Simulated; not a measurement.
An unnamed-code run. Input:

Unnamed-code input:
```yaml
crystal:
  lattice:
    - [3.5769310404, 0.0, 0.0]
    - [-1.7884655202, 3.0977131486, 0.0]
    - [0.0, 0.0, 6.4643894082]
  atoms:
    - { symbol: Pt, position: [0.0, 0.0, 0.0] }
    - { symbol: S, position: [0.6666666667, 0.3333333333, 0.8100405992] }
    - { symbol: S, position: [0.3333333333, 0.6666666667, 0.1899594008] }
kpoints:
  mp_grid: { grid: [9, 9, 5] }
basis: { xc_grid: 2 }
hamiltonian:
  xc: pbe
  pseudopotentials: { paw: { folder: ./paw }, kind: paw }
scf:
  occupations: { method: gaussian, width: 0.01 }
relax:
  f_tol: 0.01
  max_steps: 60
  cell: { stress_tol: 0.008 }
output: { eigenvalues: true }
```

Output (shortened):

```
Relaxation: its limit of steps is 60 (relax.max_steps)
Pseudopotentials: kind: paw
Pseudopotential: Pt, paw, valence charge 18
Pseudopotential: S, paw, valence charge 6
Functional definition: PBE
Crystal: 3 atoms, lattice volume = 71.627 Å³
Basis set: ecut = 420 eV, 1371 PW (Γ), exchange–correlation on 48×48×90 points (8 copies of the dense FFT grid, shifted against one another)
Bands: 19, of which v1, the nominal top of the filled ones, is band 15 counted from 1 (14 counted from 0)
Symmetry: 12 space group operations
Space group: P-3m1 (ITA 164), of the structure as read, at distance tolerance 4.2e-5 Å
k-points: 50 of 405
Initial density: superposition of atomic densities (chi_scale 0.1, normalization cell, long waves kept (reshape's long-wave potential 0.06 eV rms))
Initial wavefunctions: pseudopotential atomic-orbital guess
Eigensolver: davidson
Functional: x = pbe(κ = 0.804, μ = 0.2195149727645171), c = pbe(β = 0.06672455060314922)
SCF iter   1: F=—  HF=-14330.520935 eV  |F-HF|=—  |Δ(HF+E_count)|=         —  Δρ=6.92e-2  dr2=3.04e0  ethr=3.10e-3  ⟨swp⟩=7.1  Hψ=5545  notcnv=0
all-band conjugate gradients solve this SCF's bands
preconditioner: auto → Resta (q_TF=auto, 2.360 Å⁻¹)
SCF iter   2: F=—  HF=-14330.005186 eV  |F-HF|=—  |Δ(HF+E_count)|=   5.16e-1  Δρ=2.50e-2  dr2=3.70e-1  ethr=3.10e-3  ⟨swp⟩=3.3  Hψ=2237  notcnv=0
SCF iter   3: F=—  HF=-14329.958383 eV  |F-HF|=—  |Δ(HF+E_count)|=   4.68e-2  Δρ=1.53e-2  dr2=7.63e-2  ethr=1.23e-3  ⟨swp⟩=2.6  Hψ=1499  notcnv=0
SCF iter   4: F=—  HF=-14329.950462 eV  |F-HF|=—  |Δ(HF+E_count)|=   7.92e-3  Δρ=1.26e-3  dr2=1.77e-3  ethr=2.54e-4  ⟨swp⟩=2.8  Hψ=1556  notcnv=0
SCF iter   5: F=—  HF=-14329.951461 eV  |F-HF|=—  |Δ(HF+E_count)|=   9.99e-4  Δρ=3.78e-4  dr2=2.15e-4  ethr=5.91e-6  ⟨swp⟩=2.4  Hψ=1670  notcnv=0
SCF iter   6: F=—  HF=-14329.951663 eV  |F-HF|=—  |Δ(HF+E_count)|=   2.02e-4  Δρ=1.11e-4  dr2=2.49e-5  ethr=7.15e-7  ⟨swp⟩=2.0  Hψ=1672  notcnv=0
SCF iter   7: F=—  HF=-14329.951623 eV  |F-HF|=—  |Δ(HF+E_count)|=   3.98e-5  Δρ=2.48e-5  dr2=7.78e-7  ethr=8.31e-8  ⟨swp⟩=2.0  Hψ=1587  notcnv=0
SCF iter   8: F=-14329.951624 eV  HF=-14329.951624 eV  |F-HF|=6.15e-8  |Δ(HF+E_count)|=   1.23e-6  Δρ=6.57e-6  dr2=7.51e-8  ethr=3.33e-10  ⟨swp⟩=8.3  Hψ=5098  notcnv=0
SCF 1 converged in 8 iterations: F = -14329.951624 eV  dr2 = 7.51e-8
relax step   1: F+E_penalty+E_count = -14329.95162432 eV  Δ(F+E_penalty+E_count) = +0.000e0 eV  max|allowed force component| = 6.642e-3 eV/Å  Δτ_max = 0.0000 Å  P = -0.035 GPa  Ω = 71.627 Å³  (8 SCF iters, dr2 threshold 1.00e-7 eV, accepted)
density extrapolation: transplant  |δρ|_rms = 4.646e-2 e/Å³  SAD shift = 3.823e-4 e/Å³
Crystal: 3 atoms, lattice volume = 71.637 Å³
Initial density: handed on by an earlier stage of this run
Initial wavefunctions: those handed on with the density
iter 1 solved again at ethr=5.50e-9 eV; its pass at ethr=3.10e-3 eV (dr2=1.65e-6 eV) is discarded
SCF iter   1: F=—  HF=-14329.951691 eV  |F-HF|=—  |Δ(HF+E_count)|=         —  Δρ=5.99e-5  dr2=1.53e-6  ethr=5.50e-9  ⟨swp⟩=3.1  Hψ=6052  notcnv=0
preconditioner: auto → Resta (q_TF=auto, 2.360 Å⁻¹)
SCF iter   2: F=—  HF=-14329.951626 eV  |F-HF|=—  |Δ(HF+E_count)|=   6.49e-5  Δρ=3.26e-5  dr2=3.65e-7  ethr=5.10e-9  ⟨swp⟩=2.3  Hψ=1434  notcnv=0
SCF iter   3: F=—  HF=-14329.951626 eV  |F-HF|=—  |Δ(HF+E_count)|=   7.85e-9  Δρ=1.22e-5  dr2=8.47e-8  ethr=1.22e-9  ⟨swp⟩=2.8  Hψ=1591  notcnv=0
SCF iter   4: F=-14329.951626 eV  HF=-14329.951626 eV  |F-HF|=3.89e-9  |Δ(HF+E_count)|=   6.30e-9  Δρ=2.35e-6  dr2=3.20e-9  ethr=1.12e-11  ⟨swp⟩=4.6  Hψ=4610  notcnv=0
SCF 2 converged in 4 iterations: F = -14329.951626 eV  dr2 = 3.20e-9
relax step   2: F+E_penalty+E_count = -14329.95162620 eV  Δ(F+E_penalty+E_count) = -1.876e-6 eV  max|allowed force component| = 2.048e-3 eV/Å  Δτ_max = 0.0009 Å  P = +0.008 GPa  Ω = 71.637 Å³  energy of the carried Pulay correction = -1.864e-6 eV  (4 SCF iters, dr2 threshold 3.36e-9 eV, accepted)
density extrapolation: transplant  |δρ|_rms = 4.646e-2 e/Å³  SAD shift = 1.048e-4 e/Å³
Crystal: 3 atoms, lattice volume = 71.640 Å³
iter 1 solved again at ethr=6.35e-10 eV; its pass at ethr=3.10e-3 eV (dr2=1.90e-7 eV) is discarded
SCF iter   1: F=—  HF=-14329.951691 eV  |F-HF|=—  |Δ(HF+E_count)|=         —  Δρ=1.31e-5  dr2=9.99e-8  ethr=6.35e-10  ⟨swp⟩=3.0  Hψ=6164  notcnv=0
preconditioner: auto → Resta (q_TF=auto, 2.360 Å⁻¹)
SCF iter   2: F=—  HF=-14329.951626 eV  |F-HF|=—  |Δ(HF+E_count)|=   6.47e-5  Δρ=6.95e-6  dr2=1.59e-8  ethr=3.33e-10  ⟨swp⟩=2.5  Hψ=1341  notcnv=0
SCF iter   3: F=—  HF=-14329.951626 eV  |F-HF|=—  |Δ(HF+E_count)|=   1.09e-9  Δρ=2.91e-6  dr2=3.84e-9  ethr=5.29e-11  ⟨swp⟩=2.6  Hψ=1552  notcnv=0
SCF iter   4: F=-14329.951626 eV  HF=-14329.951626 eV  |F-HF|=1.93e-10  |Δ(HF+E_count)|=  9.51e-10  Δρ=4.98e-7  dr2=2.54e-10  ethr=2.34e-12  ⟨swp⟩=4.0  Hψ=4187  notcnv=0
SCF 3 converged in 4 iterations: F = -14329.951626 eV  dr2 = 2.54e-10
relax step   3: F+E_penalty+E_count = -14329.95162630 eV  Δ(F+E_penalty+E_count) = -1.017e-7 eV  max|allowed force component| = 2.194e-4 eV/Å  Δτ_max = 0.0001 Å  P = +0.003 GPa  Ω = 71.640 Å³  energy of the carried Pulay correction = -2.458e-6 eV  (4 SCF iters, dr2 threshold 7.01e-10 eV, accepted)
Crystal: 3 atoms, lattice volume = 71.640 Å³
Initial wavefunctions: pseudopotential atomic-orbital guess (no wavefunctions were taken with the density)
iter 1 solved again at ethr=1.60e-6 eV; its pass at ethr=3.10e-3 eV (dr2=4.79e-4 eV) is discarded
SCF iter   1: F=—  HF=-14329.951687 eV  |F-HF|=—  |Δ(HF+E_count)|=         —  Δρ=7.33e-6  dr2=3.65e-8  ethr=1.60e-6  ⟨swp⟩=3.0  Hψ=8398  notcnv=0
preconditioner: auto → Resta (q_TF=auto, 2.360 Å⁻¹)
SCF iter   2: F=—  HF=-14329.951628 eV  |F-HF|=—  |Δ(HF+E_count)|=   5.83e-5  Δρ=5.98e-6  dr2=3.20e-8  ethr=1.22e-10  ⟨swp⟩=4.1  Hψ=2598  notcnv=0
SCF iter   3: F=—  HF=-14329.951628 eV  |F-HF|=—  |Δ(HF+E_count)|=   6.09e-9  Δρ=3.03e-6  dr2=7.11e-9  ethr=1.07e-10  ⟨swp⟩=1.0  Hψ=950  notcnv=0
SCF iter   4: F=—  HF=-14329.951628 eV  |F-HF|=—  |Δ(HF+E_count)|=   1.11e-9  Δρ=1.49e-6  dr2=1.58e-9  ethr=2.37e-11  ⟨swp⟩=2.2  Hψ=1345  notcnv=0
SCF iter   5: F=—  HF=-14329.951628 eV  |F-HF|=—  |Δ(HF+E_count)|=  2.96e-10  Δρ=7.36e-7  dr2=4.62e-10  ethr=5.28e-12  ⟨swp⟩=2.3  Hψ=1417  notcnv=0
SCF iter   6: F=—  HF=-14329.951628 eV  |F-HF|=—  |Δ(HF+E_count)|=  9.64e-11  Δρ=2.75e-7  dr2=5.27e-11  ethr=1.54e-12  ⟨swp⟩=2.6  Hψ=1579  notcnv=0
SCF iter   7: F=—  HF=-14329.951628 eV  |F-HF|=—  |Δ(HF+E_count)|=  1.82e-12  Δρ=1.88e-7  dr2=2.49e-11  ethr=1.76e-13 (applied; sched 1.00e-12)  ⟨swp⟩=1.9  Hψ=1273  notcnv=0
SCF iter   8: F=—  HF=-14329.951628 eV  |F-HF|=—  |Δ(HF+E_count)|=  9.09e-12  Δρ=1.27e-7  dr2=1.12e-11  ethr=8.31e-14 (applied; sched 1.00e-12)  ⟨swp⟩=1.2  Hψ=980  notcnv=0
SCF iter  10: F=-14329.951628 eV  HF=-14329.951628 eV  |F-HF|=0.00e0  |Δ(HF+E_count)|=    0.00e0  Δρ=3.97e-9  dr2=1.16e-14  ethr=1.00e-12  ⟨swp⟩=4.4  Hψ=4568  notcnv=0
SCF 4 converged in 10 iterations: F = -14329.951628 eV  dr2 = 1.16e-14
relax step   4: F+E_penalty+E_count = -14329.95162826 eV  Δ(F+E_penalty+E_count) = -1.959e-6 eV  max|allowed force component| = 2.195e-4 eV/Å  Δτ_max = 0.0000 Å  P = +0.003 GPa  Ω = 71.640 Å³  stress off target by 6.85e-3 GPa  SCF on the basis re-selected at this cell (its energy is not comparable with the rows above)  (10 SCF iters)
basis re-selected at this cell: Δ(F+E_penalty+E_count) = -1.959e-6 eV, ΔP = +0.000 GPa vs the last step
the relaxation is at rest under the 12 symmetry operations that the run kept from its start: a minimum is not shown …
SCF converged after 10 iterations
Free energy (F): -14329.951628 eV
Harris-Foulkes:  -14329.951628 eV  (|F-HF|=0.00e0)
Internal energy: -14329.951628 eV  (E = F + TS)
E sigma→0 (E₀):  -14329.951628 eV
Fermi energy:    7.121865 eV
--- Per-component energies (eV) ---
  E_band       = -429.172683
  E_kinetic    = 804.380208
  E_local      = -4280.011016  (includes V_loc(G=0)·N_el)
  E_nonlocal   = 271.712792
  E_hartree    = 1773.095554
  E_xc         = -408.932843
  E_vxc        = -435.186920  (∫ρ·V_xc dr)
  E_paw        = -10700.289199  (= ΣΔE_a)
  E_vpaw       = -336.259971  (= ΣTr[D̂ρ^β])
  E_aug_tail   = 0.001114  (compensation charges beyond the density's cutoff)
  E_ewald      = -1789.908239
  E_smearing   =  0.000000  (= −TS)
  E_closure    =  0.000000  (closes the sum)
  Σ components = -14329.951628   (vs F -14329.951628, Δ=0.00e0)
  [band-id]    e_kinetic+e_local+e_nonlocal+2·e_hartree+e_vxc+e_vpaw+e_augmentation_tail = -429.172685   (vs E_band -429.172683, Δ=-2.24e-6)
--- Forces (eV/Å), atoms counted from 1 ---
  atom   1  Pt     0.00000000     0.00000000     0.00000000
  atom   2  S      0.00000000     0.00000000    -0.00021954
  atom   3  S      0.00000000     0.00000000     0.00021954
  max |Σ_I F_I| component: 1.16e-17 eV/Å
--- Stress (GPa, compression-positive) ---
        0.001669       0.000000       0.000000
        0.000000       0.001669       0.000000
        0.000000       0.000000       0.006847
  P = ⅓ Tr σ = 0.0034 GPa (0.034 kbar)
  The stress holds the Pulay correction. Without it, at fixed plane waves, as pw.x and ABINIT print it: P = -0.0302 GPa
  The stress includes an estimate of the error left by incomplete SCF convergence (largest component 0.0000 GPa).
--- Band table (eV; the first three rows and the last of 50) ---
  k-point 0: bands = ["-92.3392", "-46.4900", "-46.4900", "-46.3803", "-7.7509", "-5.4870", "0.7167", "0.7167", "0.9890", "3.3993", "3.3993", "5.3312", "5.9553", "5.9564", "5.9564", "9.4090", "9.4090", "11.6656", "12.2785"]
  k-point 1: bands = ["-92.3392", "-46.4900", "-46.4900", "-46.3803", "-7.7430", "-5.5079", "0.7170", "0.7170", "1.0608", "3.3990", "3.3990", "5.3131", "5.8139", "5.9520", "5.9520", "9.4216", "9.4216", "11.9309", "12.3810"]
  k-point 2: bands = ["-92.3392", "-46.4900", "-46.4900", "-46.3803", "-7.7299", "-5.5417", "0.7175", "0.7175", "1.1833", "3.3985", "3.3985", "5.2530", "5.6227", "5.9450", "5.9450", "9.4420", "9.4420", "12.1954", "12.9541"]
  k-point 49: bands = ["-92.3388", "-46.5037", "-46.5037", "-46.3775", "-5.8570", "-5.8570", "0.9176", "1.1389", "1.1389", "2.8382", "2.8382", "3.7901", "3.9782", "5.4851", "5.4851", "8.4865", "8.4865", "13.2975", "14.7499"]
  band table: 19 of 19 bands, residual norms ≤ 1.0e-3 eV
--- Relaxed structure (3 steps of the walk, 3 accepted, 1 SCFs on fresh bases) ---
  F+E_penalty+E_count = -14329.95162826 eV   max|allowed force component| = 2.195e-4 eV/Å   (the final SCF, on the basis selected at the relaxed cell)
to start a new deck from the relaxed geometry:
  cell:  # Å, volume = 71.6398 Å³
    - [3.5767661239243265, 0.0, 0.0]
    - [-1.7883830619621632, 3.097570326714066, 0.0]
    - [1.0461938123633205e-19, 0.0, 6.466100944063551]
  atoms:
    - { symbol: Pt, position: [0.0, 0.0, 0.0] }
    - { symbol: S, position: [0.6666666666666666, 0.33333333333333337, 0.8101627199943364] }
    - { symbol: S, position: [0.33333333333333337, 0.6666666666666667, 0.18983728000566374] }
```

Cost: very roughly 16 core-seconds on shared cores.

The cell was relaxed with PBE under the symmetry of its start. The run is not spin-polarised. A crystal of weakly bound layers computed without a dispersion correction: the cell and the soft elastic constants depend strongly on that. Spin–orbit coupling is left out wherever it is not named.

Potentials: the earlier of the program's two PAW sets.

The unnamed code is a plane-wave DFT program.
